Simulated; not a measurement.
Simulated powder pattern, Cu Kα, λ = 1.54184 Å (kinematic, ideal powder, no thermal factors, no anomalous dispersion; the 30 strongest lines at most, above 1 %, up to 2θ = 90°):

```tsv
2θ (°)	d (Å)	I/Imax (%)
16.89	5.250	11
25.62	3.477	7.9
32.76	2.733	4.7
37.08	2.424	54
38.80	2.321	53
39.44	2.285	100
42.05	2.149	93
42.59	2.123	2.7
51.67	1.769	3.1
52.18	1.753	6.2
54.75	1.677	35
56.17	1.637	1.5
63.08	1.474	16
66.57	1.405	15
68.68	1.367	9.8
70.67	1.333	18
71.95	1.312	8.2
72.46	1.304	19
74.62	1.272	1.2
76.58	1.244	19
80.10	1.198	2.1
81.33	1.183	1.1
81.78	1.178	12
82.19	1.173	24
83.26	1.160	5.9
84.88	1.142	11
```

The pattern belongs to a structure relaxed with DFT-PBE with PAW potentials.

Task: Pick the material that matches.
A) SiW, CsCl type
B) Ag2O, Pn-3m (Ag on 4c, O on 2a)
C) AgW, Pmma (W on 2e, Ag on 2f)
D) AgCl, rock salt

Result: C, AgW, Pmma (W on 2e, Ag on 2f)

Task: Give the lattice parameters.

Result: a = 4.642 Å, b = 2.733 Å, c = 5.250 Å.

The start of the workflow was typed in or built on a structure type; neither database checked (COD, Materials Project) lists it. Its standing as an ambient phase is unchecked. The cell was relaxed with PBE under the symmetry of its start; whether a distortion lowers the energy is not shown. No spin polarisation was allowed. Its formation energy is positive at this level, so the cell may be metastable or incomplete. Axis ratios of metals converge slowly with the k-mesh, so a and c are less sure than the volume. Scalar-relativistic: spin–orbit coupling is off unless named, which matters more the heavier the elements.

Potentials: the later of the program's two PAW sets.
